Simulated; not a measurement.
Au2Pt:
```
Au2Pt
1.0
    4.59986     0.00000     0.00000
   -2.29993     3.98360     0.00000
    0.00000     0.00000    26.00000
Au Pt
2 1
Direct
  0.33333   0.66667   0.50000
  0.66667   0.33333   0.50000
  0.00000   0.00000   0.50000
```
Free-standing layer in the xy plane with vacuum along z and no interaction between images.

Relaxed with r²SCAN+D4. Special points in fractions of this cell's reciprocal vectors: Γ (0.000, 0.000, 0.000); M (0.500, 0.000, 0.000); K (0.333, 0.333, 0.000).

Q: List the band energies nearest the Fermi level at these points for the unnamed program at the r²SCAN+D4 level (PAW).

A: In eV from the Fermi level; about four levels below and three above (degenerate sets whole), none deeper than 8.9 eV; … stands for higher levels left out; points with the same levels are listed once.

```tsv
k	below	above
Γ	-2.26 -0.45 -0.39 -0.39	1.73 6.07 …
M	-1.05 -0.57 -0.53 -0.06	0.49 2.69 5.60
K	-0.65 -0.65 -0.54 -0.33 -0.33	…
```

Space group P6/mmm. The layer was typed in or built on a layer type; whether it exists free-standing was not checked. It is flat by the symmetry kept. The r²SCAN+D4 relaxation kept the symmetry of its start; its stability against distortions is not shown here. The run is not spin-polarised. The pairwise dispersion correction was not fitted to metals. Scalar-relativistic: spin–orbit coupling is off unless named, which matters more the heavier the elements.

Potentials: the later of the program's two PAW sets.
